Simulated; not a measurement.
MoS₂:
```
MoS2
1.0
    1.58804     0.91685     6.22404
   -1.58804     0.91685     6.22404
    0.00000    -1.83371     6.22404
Mo S
1 2
Direct
  0.00000   0.00000   0.00000
  0.74977   0.74977   0.74977
  0.58353   0.58353   0.58353
```

Relaxed with r²SCAN+D4. Special points in fractions of this cell's reciprocal vectors: Γ (0.000, 0.000, 0.000); T (0.500, 0.500, 0.500); H2 (0.819, 0.181, 0.500); H0 (0.500, -0.181, 0.181); L (0.500, 0.000, 0.000); S0 (0.341, -0.341, 0.000); S2 (0.659, 0.000, 0.341); F (0.500, 0.000, 0.500).

Problem. List the band energies nearest the valence-band maximum at these points for plane-wave PAW r²SCAN+D4.

Solution. In eV from the valence-band maximum; about four levels below and three above (degenerate sets whole), none deeper than 8.9 eV; points with the same levels are listed once.

| k | below | above |
|---|---|---|
| Γ | -2.39 -2.39 -1.39 -1.13 | 2.18 2.18 2.55 2.55 |
| T | -3.55 -3.55 -3.55 -2.37 -2.37 0.00 | 2.27 2.27 2.43 2.43 |
| H2 | -4.51 -3.87 -2.94 -0.77 | 1.07 2.49 3.14 |
| L | -4.15 -2.46 -1.76 -1.47 | 1.69 2.12 3.67 |
| S0 | -4.51 -3.80 -2.98 -0.76 | 1.04 2.49 3.13 |
| F | -4.08 -3.00 -1.93 -1.31 | 1.65 2.24 3.27 |

Space group R3m. The cell was relaxed with r²SCAN+D4 under the symmetry of its start; of distortions, only those at the zone centre were tested. The run is not spin-polarised. Spin–orbit coupling is left out wherever it is not named.

Potentials: the later of the program's two PAW sets.
